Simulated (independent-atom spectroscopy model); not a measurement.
Model calculation of the angle-resolved photoelectron peak ratio of a uniform film on a substrate, with effective attenuation lengths from TPP-2M inelastic mean free paths (nominal band gaps) corrected for elastic scattering by the single-scattering albedo, Dirac-Hartree-Slater cross sections, magic-angle geometry in the dipole approximation. Angles are from the surface normal. Film IrO₂ (11.62 g/cm³) on GaN (6.15 g/cm³), photon energy 9251.7 eV, peaks Ir 3p3/2 (film) and Ga 2s (substrate).

Attenuation lengths: 5.74 nm for the film peak in the film, 6.68 nm for the substrate peak in the film and 9.61 nm in the substrate.

Task: The model is R = R∞·[1 − exp(−d/(L_f cos θ))]/exp(−d/(L_s cos θ)), with L_f and L_s the lengths of the film and substrate peaks in the film, and R∞ = 1.934 the ratio of the two bulk signals. How thick is the film?

```
emission angle (°)  film/substrate ratio
                 0                 0.336
                10                 0.342
                20                 0.359
                30                 0.392
                40                 0.447
                45                 0.488
                50                 0.542
                55                 0.614
```

Result: d = 0.94 nm. At normal emission 1 − exp(−d/L_f) = 0.151 and exp(−d/L_s) = 0.869, which gives R ≈ 0.336.
